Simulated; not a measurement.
Calculated electric field gradients for CdSe

The cell is a structure deposited in the COD, ions relaxed with PBE at fixed cell.

```
CELL_PARAMETERS angstrom
4.30000 0.00000 0.00000
-2.15000 3.72391 0.00000
0.00000 0.00000 7.02000
ATOMIC_POSITIONS crystal
Cd 0.33333 0.66667 0.00486
Cd 0.66667 0.33333 0.50486
Se 0.33333 0.66667 0.38014
Se 0.66667 0.33333 0.88014
```

Atoms are numbered from 1 in the order listed; like atoms form one site, named after its first atom.

Method: Kohn–Sham DFT, PBE, plane waves and PAW, scalar-relativistic, 420 eV cutoff, Γ-centred 8×8×4 k-points, Fermi–Dirac smearing 0.02 eV.

V_zz is the principal component of the electric field gradient with the largest magnitude, η = (V_xx − V_yy)/V_zz and C_Q = eQV_zz/h.

**Question.** Give the quadrupolar parameters of the distinct sites.

**Answer.** 

| site | atoms (order as listed) | first shell | V_zz (10²¹ V/m²) | η | C_Q (MHz) |
| --- | --- | --- | --- | --- | --- |
| Cd | 1, 2 | 4 Se at 2.63 Å | 0.078 | 0.00 | – |
| Se | 3, 4 | 4 Cd at 2.63 Å | 0.27 | 0.00 | – |

An axis of threefold or higher order runs through Cd and Se, so V_zz lies along it and η is zero.

Cd, Se have no stable isotope with a ground-state quadrupole moment in the table, so no C_Q is given.

Without spin–orbit coupling (the program notes it for Cd) the gradients can shift by some per cent, and by up to a factor of two, as the program warns. With a gap of 0.7 eV on this mesh, small gradients can still move by 0.1 × 10²¹ V/m² or more as the k-mesh gets denser.

Run time: the run behind this (4 atoms in its input) took 28 s of wall time on one thread of Arm Neoverse V2, with a peak memory of 0.45 GiB. Launch command: `dft run input.yaml --threads 1 --pin off --max-ram 3072MiB --backend cpu --events-out ev --progress --plain --runs-dir out`. The host was shared, so the time is rough. The program was a development build.
